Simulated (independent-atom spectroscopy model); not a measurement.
# X-ray reflectivity of GaAs / SrTiO₃

Model calculation of the specular X-ray reflectivity by Parratt recursion with Névot-Croce roughness and Henke factors; no beam divergence or background; θ is the grazing angle of incidence, not 2θ. Photon energy 6930.3 eV; layers from the top.

```tsv
layer	density (g/cm³)	thickness (nm)	roughness of its top (nm)
GaAs	5.22	37.5	0.12
SrTiO₃	5.12	substrate	0.35
```

(θ (°), log₁₀ R): (0.080, -0.01), (0.110, -0.01), (0.140, -0.01), (0.170, -0.02), (0.200, -0.02), (0.230, -0.03), (0.260, -0.04), (0.290, -0.05), (0.320, -0.07), (0.350, -0.14), (0.380, -0.59), (0.410, -0.97), (0.440, -1.15), (0.470, -1.32), (0.500, -1.55), (0.530, -1.64), (0.560, -1.74), (0.590, -1.91), (0.620, -2.02), (0.650, -2.07), (0.680, -2.17), (0.710, -2.31), (0.740, -2.38), (0.770, -2.41), (0.800, -2.49), (0.830, -2.62), (0.860, -2.68), (0.890, -2.69), (0.920, -2.76), (0.950, -2.87), (0.980, -2.93), (1.010, -2.94), (1.040, -2.98), (1.070, -3.08), (1.100, -3.15), (1.130, -3.16), (1.160, -3.18), (1.190, -3.26), (1.220, -3.34), (1.250, -3.37), (1.280, -3.37), (1.310, -3.42), (1.340, -3.51), (1.370, -3.55), (1.400, -3.55), (1.430, -3.57), (1.460, -3.65), (1.490, -3.71), (1.520, -3.72), (1.550, -3.72), (1.580, -3.77), (1.610, -3.85), (1.640, -3.87), (1.670, -3.87), (1.700, -3.89), (1.730, -3.96), (1.760, -4.01), (1.790, -4.01), (1.820, -4.01), (1.850, -4.06)

The reflectivity stays below one half from 0.38° on. Away from its ends the grid shows no minima deeper than 0.02 in log₁₀ R, and log₁₀ R is -4.1 at 1.85°.
